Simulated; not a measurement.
**Strain response of YIn**

Theory: DFT PBEsol, scalar-relativistic, plane waves, PAW. Run with 420 eV cutoff, 14×14×14 k-mesh, Gaussian smearing of 0.10 eV, no spin polarisation.

The relaxed crystal:

```
Y In
1.0
     3.70624    0.00000    0.00000
     0.00000    3.70624    0.00000
     0.00000    0.00000    3.70624
Y In
1 1
Direct
  0.50000 0.50000 0.50000
  0.00000 0.00000 0.00000
```

Deformation: c alone is stretched, the rest of the cell is held and the atoms relax, all within the symmetry that the strain leaves. Energies are extrapolated to zero smearing.

```tsv
strain (%)	ΔE (meV/atom)	a (Å)	b (Å)	c (Å)
-3.0	5.2	3.706	3.706	3.595
-2.0	2.2	3.706	3.706	3.632
-1.0	0.5	3.706	3.706	3.669
+0.0	0.0	3.706	3.706	3.706
+1.0	0.7	3.706	3.706	3.743
+2.0	2.3	3.706	3.706	3.780
+3.0	4.9	3.706	3.706	3.817
```

Q: What stiffness (1/V) d²E/dε² at zero strain does a cubic fit over all points give?

A: A cubic fit gives (1/V) d²E/dε² = 71 GPa at zero strain (the elastic constant along c at held a and b).

Run times: 7 of the runs behind this (PBEsol single point; inputs of 2 atoms) took 5.4 to 17 s of wall time each (median 12 s), on one thread of Arm Neoverse V1. The hosts were shared, and the program was a development build.
